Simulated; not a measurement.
SiN$_{2}$ (Pa-3), relaxed with PBE (plane waves, PAW): a = 4.470 Å, b = 4.470 Å, c = 4.470 Å, α = 90.00°, β = 90.00°, γ = 90.00°.

gap (eV): 5.04
ΔH_f (eV/atom): -0.45
B₀ by P(V) fit (GPa): 320
electron conductivity mass (mₑ): 0.62

Task: The same phase is relaxed and computed with r²SCAN in the same code. What are the cell and these values now?

Result: a = b = c = 4.4398 Å, α = β = γ = 90.00°.

gap (eV): 5.75
ΔH_f (eV/atom): -0.61
B₀ by P(V) fit (GPa): 351
electron conductivity mass (mₑ): 0.63

Typed or built starts, not in the databases checked: SiN2, Pa-3 (Si on 4a, N on 8c). All cells were relaxed under the symmetry of their starts (and spin orders); stability against distortions was not tested throughout.

Potentials: the earlier of the program's two PAW sets. The files were generated under PBE; for other functionals the program regenerates the frozen cores, and for LDA and PBEsol the local potential too.

The program is a plane-wave DFT code.

Formation energies count from the lowest solids of the elements computed at the same level, not from gases.
